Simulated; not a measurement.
# HgS (cinnabar type, space group P3_221), frozen-phonon scan

Starting cell, HgS (cinnabar type, space group P3_221):

```
CELL_PARAMETERS angstrom
      4.46492     0.00000     0.00000
     -2.23246     3.86673     0.00000
      0.00000     0.00000    19.51646
ATOMIC_POSITIONS crystal
  Hg 0.76921 0.00000 0.33333
  Hg 0.76921 0.00000 0.83333
  Hg 0.00000 0.76921 0.16667
  Hg 0.00000 0.76921 0.66667
  Hg 0.23079 0.23079 0.00000
  Hg 0.23079 0.23079 0.50000
  S  0.44688 0.00000 0.08333
  S  0.44688 0.00000 0.58333
  S  0.00000 0.44688 0.41667
  S  0.00000 0.44688 0.91667
  S  0.55312 0.55312 0.25000
  S  0.55312 0.55312 0.75000
```

The atoms are displaced by Q × the pattern below (from a DFPT mode at A = (0.0, 0.0, 0.5), largest move 1; Q in Å), at fixed cell. It is one choice among 2 degenerate patterns. (q is in reciprocal vectors of the primitive cell; the cell shown is doubled to hold the pattern.)

| atom | x | y | z |
|---|---|---|---|
| Hg1 | 0.000 | 0.481 | 0.590 |
| Hg2 | 0.000 | -0.481 | -0.590 |
| Hg3 | 0.151 | -0.742 | 0.295 |
| Hg4 | -0.151 | 0.742 | -0.295 |
| Hg5 | 0.151 | 0.742 | -0.295 |
| Hg6 | -0.151 | -0.742 | 0.295 |
| S7 | -0.385 | 0.000 | 0.000 |
| S8 | 0.385 | 0.000 | 0.000 |
| S9 | -0.357 | 0.016 | 0.934 |
| S10 | 0.357 | -0.016 | -0.934 |
| S11 | 0.357 | 0.016 | 0.934 |
| S12 | -0.357 | -0.016 | -0.934 |

Computed with PBE (plane waves to 420 eV, PAW, scalar-relativistic). k mesh 9×9×2 (Γ-centred), Fermi-Dirac smearing 0.05 eV. E stands for the smeared free energy. Compression counts positive. HgS was relaxed with its symmetry unable to fall. Spin-orbit coupling is left out, though Hg is heavy. The relaxed volume of HgS is well above the measured one; the method has no dispersion term. ΔE is measured from the undisplaced structure.

| Q (Å) | ΔE (eV/cell) | −dE/dQ from forces (eV/Å) | P (GPa) |
|---|---|---|---|
| -0.180 | 0.1828 | 2.021 | -0.05 |
| -0.150 | 0.1271 | 1.689 | -0.03 |
| -0.120 | 0.0815 | 1.355 | -0.02 |
| -0.090 | 0.0459 | 1.018 | -0.01 |
| -0.060 | 0.0204 | 0.680 | -0.01 |
| -0.030 | 0.0051 | 0.340 | 0.00 |
| 0.000 | 0.0000 | 0.000 | 0.00 |
| 0.030 | 0.0051 | -0.340 | 0.00 |
| 0.060 | 0.0204 | -0.680 | -0.01 |
| 0.090 | 0.0459 | -1.018 | -0.01 |
| 0.120 | 0.0815 | -1.355 | -0.02 |
| 0.150 | 0.1271 | -1.689 | -0.03 |
| 0.180 | 0.1828 | -2.021 | -0.05 |

Derived quantities:

The energy at Q = 0.180 Å comes out as 182.8 meV/cell. Space group of the distorted cell: C2 (No. 5), lowered from P3_221. Symmetry of the curve: even: the same for both signs. Shape of the curve: a single well with its minimum at or next to zero displacement. Harmonic wavenumber from the curvature (finite differences): 59 cm⁻¹. Wavenumber by perturbation theory (DFPT, on another k mesh): 59 cm⁻¹.

The 13 points together took about 12 core-minutes (a rough figure).

(For displaced atoms, the force is minus the slope of the energy, and its curvature is a force constant, which sets phonon frequencies.)
